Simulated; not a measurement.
The cell below belongs to a search over invented structures; it isn't taken from experiment.

Input and command of a plane-wave DFT calculation:

```yaml
crystal:
  lattice:
    - [3.6043164378, 0.0181394179, 0.0912862216]
    - [1.7844775466, 3.1332448393, 0.0553238209]
    - [1.4775032686, 0.982844467, 14.3822397056]
  atoms:
    - { symbol: K, position: [0.5677343164, 0.6861107848, 0.0651435154] }
    - { symbol: K, position: [0.7303827349, 0.8500113954, 0.5651859678] }
    - { symbol: Er, position: [0.1485458155, 0.2676852533, 0.3153582887] }
    - { symbol: Er, position: [0.314125773, 0.4354039265, 0.8151008679] }
basis:
  ecutwfc: 770
kpoints:
  mp_grid: { grid: [12, 12, 4] }
hamiltonian:
  xc: pbe
  pseudopotentials:
    kind: paw
    paw: { Er: "pseudopotentials/pbe/nc/lanthanide_3plus/Er.nc.paw" }
scf:
  occupations: { method: gaussian, width: 0.1 }
  n_extra_bands: 10
output:
  forces: true
  stress: true
  eigenvalues: true
  populations: true
  dos: { projected: true, de: 0.02, nscf_kmesh: { grid: [15, 15, 5] } }
  bader: false
  write_density: true
  write_potential: true
  elf: true
  volumetric_format: npy
```

```bash
dft run input.yaml --threads 1 --pin off --max-ram 2816MiB --backend cpu --events-out ev --progress --plain --runs-dir out
```

Processor: AMD EPYC 9R45 96-Core Processor (Zen 5), 1 thread, on a host shared with other jobs.

Task: Estimate time, memory and problem size.

Result: About 5.3 min, peak memory 2.6 GiB. It solves 30 bands at 292 k points (after reduction by symmetry) with about 7849 plane waves, in 9 SCF iterations.

With its 4f electrons in the core of a norm-conserving potential, the lanthanide is trivalent by construction, without f bands, f moments or other valences.
